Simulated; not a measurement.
A run. Input:

Input:
```yaml
crystal:
  lattice:
    - [2.4203939597, 1.3974151042, 4.1311139823]
    - [-2.4203939597, 1.3974151042, 4.1311139823]
    - [0.0, -2.7948302084, 4.1311139823]
  atoms:
    - { symbol: B, position: [0.0104719428, 0.6543023936, 0.0104719428] }
    - { symbol: B, position: [0.9895280572, 0.3456976064, 0.9895280572] }
    - { symbol: B, position: [0.0104719428, 0.0104719428, 0.6543023936] }
    - { symbol: B, position: [0.9895280572, 0.9895280572, 0.3456976064] }
    - { symbol: B, position: [0.6543023936, 0.0104719428, 0.0104719428] }
    - { symbol: B, position: [0.3456976064, 0.9895280572, 0.9895280572] }
    - { symbol: B, position: [0.2214774781, 0.629989737, 0.2214774781] }
    - { symbol: B, position: [0.7785225219, 0.370010263, 0.7785225219] }
    - { symbol: B, position: [0.2214774781, 0.2214774781, 0.629989737] }
    - { symbol: B, position: [0.7785225219, 0.7785225219, 0.370010263] }
    - { symbol: B, position: [0.629989737, 0.2214774781, 0.2214774781] }
    - { symbol: B, position: [0.370010263, 0.7785225219, 0.7785225219] }
kpoints:
  mp_grid: { grid: [7, 7, 7] }
basis: { xc_grid: 2 }
hamiltonian:
  xc: lda
  pseudopotentials: { paw: { folder: ./paw }, kind: paw }
scf:
  occupations: { method: gaussian, width: 0.01 }
relax:
  f_tol: 0.01
  max_steps: 60
  cell: { stress_tol: 0.03 }
output: { eigenvalues: true }
```

Output (shortened):

```
Pseudopotential: B, paw, valence charge 3
Functional definition: SPW92
Crystal: 12 atoms, lattice volume = 83.836 Å³
Basis set: ecut = 420 eV, 1651 PW (Γ), exchange–correlation on 72×72×72 points (8 copies of the dense FFT grid, shifted against one another)
Bands: 30, of which v1, the nominal top of the filled ones, is band 18 counted from 1 (17 counted from 0)
Symmetry: 12 space group operations
Space group: R-3m (ITA 166), of the structure as read, at distance tolerance 4.4e-5 Å
k-points: 44 of 343
SCF iter   1: F=—  HF=-1802.281996 eV  |F-HF|=—  |Δ(HF+E_count)|=         —  Δρ=1.01e-1  dr2=1.31e1  ethr=3.10e-3  ⟨swp⟩=6.9  Hψ=6592  notcnv=0  defer=74
preconditioner: auto → none
SCF iter   2: F=—  HF=-1797.752293 eV  |F-HF|=—  |Δ(HF+E_count)|=    4.53e0  Δρ=3.67e-2  dr2=1.33e0  ethr=3.10e-3  ⟨swp⟩=3.4  Hψ=3067  notcnv=0  defer=266
SCF iter   3: F=—  HF=-1797.359732 eV  |F-HF|=—  |Δ(HF+E_count)|=   3.93e-1  Δρ=1.46e-2  dr2=2.08e-1  ethr=3.10e-3  ⟨swp⟩=3.4  Hψ=2681  notcnv=0  defer=270
SCF iter   4: F=—  HF=-1797.302787 eV  |F-HF|=—  |Δ(HF+E_count)|=   5.69e-2  Δρ=3.36e-3  dr2=1.39e-2  ethr=5.79e-4  ⟨swp⟩=2.8  Hψ=2027  notcnv=0  defer=270
SCF iter   5: F=—  HF=-1797.299473 eV  |F-HF|=—  |Δ(HF+E_count)|=   3.31e-3  Δρ=9.91e-4  dr2=4.10e-4  ethr=3.87e-5  ⟨swp⟩=2.4  Hψ=2354  notcnv=0  defer=270
SCF iter   6: F=—  HF=-1797.299592 eV  |F-HF|=—  |Δ(HF+E_count)|=   1.19e-4  Δρ=9.59e-5  dr2=3.05e-6  ethr=1.14e-6  ⟨swp⟩=2.3  Hψ=2008  notcnv=0  defer=270
SCF iter   7: F=—  HF=-1797.299597 eV  |F-HF|=—  |Δ(HF+E_count)|=   5.17e-6  Δρ=1.42e-5  dr2=6.13e-8  ethr=2.78e-10  ⟨swp⟩=11.7  Hψ=8439  notcnv=0
SCF iter   8: F=-1797.299597 eV  HF=-1797.299597 eV  |F-HF|=5.71e-11  |Δ(HF+E_count)|=   6.35e-8  Δρ=1.47e-6  dr2=6.58e-10  ethr=1.70e-10  ⟨swp⟩=1.8  Hψ=3439  notcnv=0
SCF 1 converged in 8 iterations: F = -1797.299597 eV  dr2 = 6.58e-10
relax step   1: F+E_penalty+E_count = -1797.29959697 eV  Δ(F+E_penalty+E_count) = +0.000e0 eV  max|allowed force component| = 1.257e-3 eV/Å  Δτ_max = 0.0000 Å  P = +0.001 GPa  Ω = 83.836 Å³  (8 SCF iters, dr2 threshold 1.00e-7 eV, accepted)
Crystal: 12 atoms, lattice volume = 83.836 Å³
iter 1 solved again at ethr=6.08e-7 eV; its pass at ethr=3.10e-3 eV (dr2=2.19e-4 eV) is discarded
SCF iter   1: F=—  HF=-1797.299597 eV  |F-HF|=—  |Δ(HF+E_count)|=         —  Δρ=1.72e-6  dr2=7.97e-10  ethr=6.08e-7  ⟨swp⟩=4.0  Hψ=10735  notcnv=0
preconditioner: auto → none
SCF iter   2: F=—  HF=-1797.299597 eV  |F-HF|=—  |Δ(HF+E_count)|=   2.60e-7  Δρ=6.56e-7  dr2=1.85e-10  ethr=2.21e-12  ⟨swp⟩=3.7  Hψ=3044  notcnv=0
SCF iter   3: F=-1797.299597 eV  HF=-1797.299597 eV  |F-HF|=1.80e-11  |Δ(HF+E_count)|=  3.27e-11  Δρ=2.39e-7  dr2=3.93e-11  ethr=1.00e-12  ⟨swp⟩=5.5  Hψ=4645  notcnv=0
SCF 2 converged in 3 iterations: F = -1797.299597 eV  dr2 = 3.93e-11
relax step   2: F+E_penalty+E_count = -1797.29959697 eV  Δ(F+E_penalty+E_count) = -3.706e-11 eV  max|allowed force component| = 1.245e-3 eV/Å  Δτ_max = 0.0000 Å  P = +0.001 GPa  Ω = 83.836 Å³  stress off target by 5.00e-3 GPa  SCF on the basis re-selected at …
basis re-selected at this cell: Δ(F+E_penalty+E_count) = -3.706e-11 eV, ΔP = +0.000 GPa vs the last step
the relaxation is at rest under the 12 symmetry operations that the run kept from its start: a minimum is not shown …
SCF converged after 3 iterations
Stability not checked: this state was not tested for a lower state beside it, because too few of the mixer's solves of this state at the end of the SCF gave a …
Free energy (F): -1797.299597 eV
Harris-Foulkes:  -1797.299597 eV  (|F-HF|=1.80e-11)
Internal energy: -1797.299597 eV  (E = F + TS)
E sigma→0 (E₀):  -1797.299597 eV
Fermi energy:    9.954656 eV
--- Per-component energies (eV) ---
  E_band       = 97.611600
  E_kinetic    = 615.355936
  E_local      = -333.429945  (includes V_loc(G=0)·N_el)
  E_nonlocal   = 100.388094
  E_hartree    = 110.986106
  E_xc         = -397.286430
  E_vxc        = -469.312841  (∫ρ·V_xc dr)
  E_paw        = -866.653661  (= ΣΔE_a)
  E_vpaw       = -37.362006  (= ΣTr[D̂ρ^β])
  E_aug_tail   = 0.000103  (compensation charges beyond the density's cutoff)
  E_ewald      = -1027.209810
  E_core_change = 0.550011  (= ΣΔE_core)
  E_smearing   =  0.000000  (= −TS)
  E_closure    = 0.000000  (closes the sum)
  Σ components = -1797.299597   (vs F -1797.299597, Δ=0.00e0)
  [band-id]    e_kinetic+e_local+e_nonlocal+2·e_hartree+e_vxc+e_vpaw+e_augmentation_tail = 97.611552   (vs E_band 97.611600, Δ=-4.78e-5)
--- Forces (eV/Å), atoms counted from 1 ---
  atom   1  B     -0.00107837     0.00062260     0.00041850
  atom   2  B      0.00107837    -0.00062260    -0.00041850
  atom   3  B      0.00000000    -0.00124520     0.00041850
  atom   4  B      0.00000000     0.00124520    -0.00041850
  atom   5  B      0.00107837     0.00062260     0.00041850
  atom   6  B     -0.00107837    -0.00062260    -0.00041850
  atom   7  B      0.00023705    -0.00013686     0.00045200
  atom   8  B     -0.00023705     0.00013686    -0.00045200
  atom   9  B      0.00000000     0.00027373     0.00045200
  atom  10  B      0.00000000    -0.00027373    -0.00045200
  atom  11  B     -0.00023705    -0.00013686     0.00045200
  atom  12  B      0.00023705     0.00013686    -0.00045200
  max |Σ_I F_I| component: 1.73e-17 eV/Å
--- Stress (GPa, compression-positive) ---
       -0.000559       0.000000       0.000000
        0.000000      -0.000559       0.000000
        0.000000       0.000000       0.004995
  P = ⅓ Tr σ = 0.0013 GPa (0.013 kbar)
--- Band table (eV; the first three rows and the last of 44) ---
  k-point 0: bands = ["-7.0611", "-1.1924", "-0.9384", "-0.9384", "-0.0429", "0.6831", "0.6831", "0.9904", "2.6034", "2.9446", "2.9446", "3.6188", "4.6811", "4.6811", "7.8143", "8.4855", "8.4855", "8.9121", "10.6525", "13.9377", "13.9377", "14.0607", …
  k-point 1: bands = ["-6.9449", "-1.9345", "-1.2526", "-1.1410", "0.2064", "0.8800", "1.1167", "1.3364", "2.4571", "2.5592", "3.3344", "4.0848", "4.7927", "5.2850", "7.6653", "8.1395", "8.1443", "8.6268", "10.8502", "12.9707", "13.3931", "14.6742", …
  k-point 2: bands = ["-6.6224", "-3.1548", "-1.4389", "-1.3676", "-0.1690", "1.0082", "1.9123", "2.2250", "2.3115", "2.6547", "3.7241", "4.8368", "5.6656", "6.2879", "6.8126", "6.8367", "7.5008", "8.6856", "11.3466", "12.6961", "13.2633", "14.0837", …
  k-point 43: bands = ["-6.4069", "-3.3696", "-2.1460", "-1.3421", "-0.2117", "0.7691", "0.8851", "3.0018", "3.3081", "3.3258", "3.9701", "5.4126", "6.3181", "6.3243", "6.4388", "7.0354", "7.4001", "8.5496", "11.8605", "12.1955", "12.5599", "13.7737", …
--- Relaxed structure (1 steps of the walk, 1 accepted, 1 SCFs on fresh bases) ---
  F+E_penalty+E_count = -1797.29959697 eV   max|allowed force component| = 1.245e-3 eV/Å   (the final SCF, on the basis selected at the relaxed cell)
  cell:  # Å, volume = 83.8359 Å³
    - [2.4203939597192785, 1.3974151041888696, 4.1311139823]
    - [-2.4203939597192785, 1.3974151041888696, 4.1311139823]
    - [0.0, -2.794830208377739, 4.1311139823]
  atoms:
    - { symbol: B, position: [0.010471942799999995, 0.6543023936000001, 0.010471942799999967] }
    - { symbol: B, position: [0.9895280572000001, 0.34569760640000013, 0.9895280572000003] }
    - { symbol: B, position: [0.010471942799999967, 0.010471942799999967, 0.6543023936000001] }
    - { symbol: B, position: [0.9895280572000003, 0.9895280572000003, 0.3456976064000001] }
    - { symbol: B, position: [0.6543023936000001, 0.010471942799999995, 0.010471942799999967] }
    - { symbol: B, position: [0.34569760640000013, 0.9895280572000001, 0.9895280572000003] }
    - { symbol: B, position: [0.22147747810000004, 0.629989737, 0.2214774781] }
    - { symbol: B, position: [0.7785225219, 0.37001026300000006, 0.7785225219000002] }
    - { symbol: B, position: [0.22147747810000004, 0.22147747810000004, 0.629989737] }
    - { symbol: B, position: [0.7785225219000002, 0.7785225219000002, 0.370010263] }
    - { symbol: B, position: [0.629989737, 0.22147747810000004, 0.2214774781] }
    - { symbol: B, position: [0.37001026300000006, 0.7785225219, 0.7785225219000002] }
```

Cost: around 13 core-seconds (rough) on shared cores.

The cell was relaxed with LDA under the symmetry of its start.

Potentials: the earlier of the program's two PAW sets. The files were generated under PBE; for other functionals the program regenerates the frozen cores, and for LDA and PBEsol the local potential too.

The program is a plane-wave DFT code.
